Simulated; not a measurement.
This input for zincblende-structured FrF was spoiled on purpose:

```yaml
crystal:
  lattice:
    - [0.0, 3.3235543836, 3.3235543836]
    - [3.3235543836, 0.0, 3.3235543836]
    - [3.3235543836, 3.3235543836, 0.0]
  atoms:
    - { symbol: Fr, position: [0.0, 0.0, 0.0] }
    - { symbol: F, position: [0.25, 0.25, 0.25] }
basis:
  ecutwfc: 600
  ecutrho_ratio: 5
kpoints:
  mp_grid: { grid: [6, 6, 6] }
hamiltonian:
  xc: pbesol
  hubbard: { sites: [{ species: Fr, l: f, u_eff: 30.0 }] }
scf:
  occupations: { method: gaussian, width: 0.05 }
  max_iter: 50
output:
  forces: true
  stress: true
```

Launched as:
```sh
dft run input.yaml --threads 4 --pin off --max-ram 4096MiB --backend cpu --events-out ev --progress --plain --runs-dir out
```

What is wrong with it?

A U on a shell that isn't there. Against the sound input: hamiltonian.hubbard: {"sites": [{"species": "Fr", "l": "f", "u_eff": 30.0}]} (the cap on iterations is only a precaution).

What the program printed:

```
Error: inconsistent input (hamiltonian.hubbard.sites[].l, hamiltonian.hubbard.sites[].shell): the file of Fr doesn't list 5f, and it can't be added: PBE doesn't bind the shell 5f of the free atom, whose level lies at +0.81 eV. Type an atom or ion with it (hamiltonian.pseudopotentials.projection_atoms), take another file or name another shell
```

The input was refused before any iteration. It ran for 0.2 s on 4 threads of Arm Neoverse V1 (shared host), peak memory 0.081 GiB. The run before the change (PBEsol, 600 eV, 6×6×6 mesh) gave:

| run | P (GPa) | gap on the mesh (eV) | cell moment (μB) | largest force component (eV/Å) |
| --- | --- | --- | --- | --- |
| sound | 0.0 | 4.06 | – | 0.000 |

This is a trial structure made by placing the elements on a prototype's sites, so it needn't be the stable form.

Of that run: Kohn–Sham gaps of semilocal functionals lie under measured ones, often by a third or more.
